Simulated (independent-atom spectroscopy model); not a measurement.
# X-ray reflectivity of CaF₂ / WO₃ / SrTiO₃

Model calculation of the specular X-ray reflectivity by Parratt recursion with Névot-Croce roughness and Henke factors; no beam divergence or background; θ is the grazing angle of incidence, not 2θ. Photon energy 6930.3 eV; layers from the top.

```csv
layer,density (g/cm³),thickness (nm),roughness of its top (nm)
CaF₂,3.14,3.03,0.88
WO₃,6.27,13.1,0.71
SrTiO₃,5.12,substrate,0.55
```

(θ (°), log₁₀ R): (0.100, -0.02), (0.150, -0.02), (0.200, -0.04), (0.250, -0.05), (0.300, -0.08), (0.350, -0.17), (0.400, -0.61), (0.450, -1.17), (0.500, -1.73), (0.550, -2.09), (0.600, -2.28), (0.650, -2.53), (0.700, -2.94), (0.750, -3.54), (0.800, -4.24), (0.850, -4.30), (0.900, -4.39), (0.950, -4.99), (1.000, -5.41), (1.050, -4.50), (1.100, -4.19), (1.150, -4.14), (1.200, -4.24), (1.250, -4.42), (1.300, -4.51), (1.350, -4.45), (1.400, -4.37), (1.450, -4.37), (1.500, -4.47), (1.550, -4.66), (1.600, -4.88), (1.650, -5.01), (1.700, -5.01), (1.750, -5.01), (1.800, -5.08), (1.850, -5.24), (1.900, -5.50), (1.950, -5.83), (2.000, -6.04), (2.050, -6.04)

The reflectivity stays below one half from 0.4° on. Away from its ends the grid shows 2 minima deeper than 0.02 in log₁₀ R, and log₁₀ R is -6.0 at 2.05°.
